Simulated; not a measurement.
CaTe (rock salt, Fm-3m), a = 6.2089 Å, b = 6.2089 Å, c = 6.2089 Å, α = 90.00°, β = 90.00°, γ = 90.00°; the cell used has 2 atoms.

Relaxed with LDA.

### Question
Decompose the optical modes at the zone centre into irreducible representations, and say which are infrared and Raman allowed.

### Answer
Point group m-3m: Γ_opt = T1u. Infrared: T1u. Raman: none.

### Question
Assign frequencies (DFPT, LDA in a plane-wave PAW code; without the LO–TO term).

### Answer
T1u 171 cm⁻¹.

The cell was relaxed with LDA under the symmetry of its start; of distortions, only those at the zone centre were tested. Spin–orbit coupling is left out wherever it is not named.

Potentials: the later of the program's two PAW sets.
